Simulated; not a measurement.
The cell whose phonons are given is a generated cell of Si2W: the first start was made by placing the elements on the sites of a structure type, and the end was not matched to a known phase here, so it may be hypothetical. Known forms of Si2W include space group No. 139.

Phonons of a relaxed structure of Si2W by density-functional perturbation theory (low response-accuracy setting, no LO–TO term) at Γ and zone-boundary points with q components 0 or ½ of the primitive reciprocal vectors. Calculation: PBE (plane waves to 420 eV, PAW, scalar-relativistic). Γ-centred k-mesh 12×12×6, Fermi–Dirac smearing 0.05 eV. The values are rounded to 5 cm⁻¹; in metals and narrow-gap cells they move by 10 % and more with mesh and smearing.

```xyz
6
Lattice="1.6474 -4.2827 0.0000 1.6474 4.2827 0.0000 0.0000 0.0000 6.0058" Properties=species:S:1:pos:R:3 pbc="T T T"
W      1.6474    -3.6808     1.5015
W      1.6474     3.6808     4.5044
Si     1.6474    -1.2626     2.6488
Si     1.6474    -1.2626     0.3541
Si     1.6474     1.2626     3.3570
Si     1.6474     1.2626     5.6517
```

Space group Cmcm (No. 63).

Task: Is this structure dynamically stable at those wavevectors?

Result: No instability shows at these points (nothing beyond 15i cm⁻¹, the threshold used here). Other wavevectors were not sampled, so this does not prove stability.

Task: Give the phonon wavenumbers.

Result: 
```json
[
 {"q": "Γ", "wavenumbers (cm⁻¹; i marks imaginary)": "0 (×3), 145, 155, 160, 180, 215, 250, 275, 285, 300 (×2), 335, 395 (×2), 500, 540"},
 {"q": "S (½, 0, 0)", "wavenumbers (cm⁻¹; i marks imaginary)": "45, 135, 150, 155, 180, 185, 210, 215, 240, 270, 275, 315, 355, 380, 400, 425, 495, 500"},
 {"q": "Y (½, ½, 0)", "wavenumbers (cm⁻¹; i marks imaginary)": "110, 120, 130, 135, 160, 165, 205, 225, 240, 275, 320 (×2), 325, 340 (×2), 385, 520 (×2)"},
 {"q": "Z (0, 0, ½)", "wavenumbers (cm⁻¹; i marks imaginary)": "75 (×2), 100 (×2), 160 (×2), 230 (×2), 255 (×2), 320 (×4), 400 (×2), 515 (×2)"}
]
```

No spin polarisation in the result.
